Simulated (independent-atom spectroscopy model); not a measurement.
**LiCuP₄Ru₂O₁₄: ion backscattering**

Material: LiCuP₄Ru₂O₁₄, density 3.856 g/cm³ (from a DFT-relaxed cell). Calculated for a thin film: kinematic factor at the mean atomic weight, Rutherford cross section in the laboratory frame with L'Ecuyer screening, area = atoms × cross section. Energy loss, isotope splitting and nuclear resonances are left out, resolution is ideal, and atoms about as light as the ion give no peak.

Conditions: 0.1 MeV ¹H ions, scattering angle 165°.

```
energy (keV)  assignment  relative intensity  kinematic factor  cross section (b/sr)
        56.3          Li                0.24            0.5628                  1.16
        78.0           O                24.7            0.7805                  8.45
        88.0           P                24.7            0.8799                  29.6
        94.0          Cu                22.5            0.9396                   108
        96.2          Ru               100.0            0.9616                   240
```

Task: How do the shares of the listed intensity compare with the atomic fractions?

Result: Ru: 58.1 % of the intensity, 9.1 % of the atoms; O: 14.3 % of the intensity, 63.6 % of the atoms; P: 14.3 % of the intensity, 18.2 % of the atoms; Cu: 13.1 % of the intensity, 4.5 % of the atoms; Li: 0.1 % of the intensity, 4.5 % of the atoms. The Rutherford cross section grows roughly as Z².
